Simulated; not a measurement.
GeTe (rock salt, Fm-3m), a = b = c = 6.015 Å, α = β = γ = 90.00°; the cell used has 2 atoms.

Relaxed with PBE.

Task: Decompose the optical modes at the zone centre into irreducible representations, and say which are infrared and Raman allowed.

Result: Point group m-3m: Γ_opt = T1u. Infrared: T1u. Raman: none.

Task: Assign frequencies (DFPT, PBE in a plane-wave PAW code; without the LO–TO term).

Result: T1u 105i cm⁻¹.

This is a known high-temperature phase of the composition, computed here at zero pressure and temperature. The PBE relaxation kept the symmetry of its start. At this level the phase is dynamically unstable (imaginary phonons). Spin–orbit coupling is left out wherever it is not named.

Potentials: the later of the program's two PAW sets.
